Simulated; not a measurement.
# Calculated electric field gradients for Bi₂Se₃ under strain

The cell is an entry of the Crystallography Open Database (COD), relaxed with PBE at fixed cell and then changed (z stretched by 2 %, ions relaxed).

```yaml
crystal:
  lattice:
    - [1.96496, 1.13447, 9.32552]
    - [-1.96496, 1.13447, 9.32552]
    - [0.00000, -2.26894, 9.32552]
  atoms:
    - { symbol: Bi, position: [0.59764, 0.59764, 0.59764] }
    - { symbol: Bi, position: [0.40236, 0.40236, 0.40236] }
    - { symbol: Se, position: [0.79454, 0.79454, 0.79454] }
    - { symbol: Se, position: [0.20546, 0.20546, 0.20546] }
    - { symbol: Se, position: [0.00000, 0.00000, 0.00000] }
```

Sites (sets of like atoms) are named by element and the number of their first atom in this list.

All values are calculated (DFT, PBE, plane waves and PAW, scalar-relativistic, 420 eV cutoff, Γ-centred 14×14×14 k-points, Fermi–Dirac smearing 0.05 eV), not measured.

Conventions: |V_zz| ≥ |V_yy| ≥ |V_xx|, η = (V_xx − V_yy)/V_zz, C_Q = eQV_zz/h. Directions are in the Cartesian axes of the cell vectors above, for the atom listed; none is given where the gradient is under 0.02 or η is above 0.95.

**Question.** Give the quadrupolar parameters of the distinct sites.

**Answer.** 

| site | first atom | first shell | V_zz (10²¹ V/m²) | η | direction of V_zz (x, y, z) |
| --- | --- | --- | --- | --- | --- |
| Bi | 1 | 6 Se at 2.80–2.98 Å | 2.79 | 0.00 | 0.00 0.00 1.00 |
| Se3 | 3 | 3 Bi at 2.80 Å | 4.65 | 0.00 | 0.00 0.00 1.00 |
| Se5 | 5 | 6 Bi at 2.98 Å | 10.41 | 0.00 | 0.00 0.00 1.00 |

An axis of threefold or higher order runs through Bi, Se3 and Se5, so V_zz lies along it and η is zero.

The run finds no gap above 0.1 eV (a metal, or nearly one), so the gradients can move by 10 % or more with the k-mesh. Spin–orbit coupling is left out, which by the program's warning shifts gradients at and beside heavy atoms such as Bi by some per cent, and by up to a factor of two. Semilocal functionals make gaps too small and can close them, so the real compound need not be a metal. At this changed cell the PBE pressure is 10 GPa.

The relaxation (4 steps) took 2.8 min of wall time (2.8 min of CPU time) and 1.6 GiB at its peak, on 1 thread of Intel Xeon 6975P-C (Granite Rapids) (x86_64; 16 cores open to the job, memory cap 3.0 GiB, no GPU), a shared host with a load of 0.4 a core.
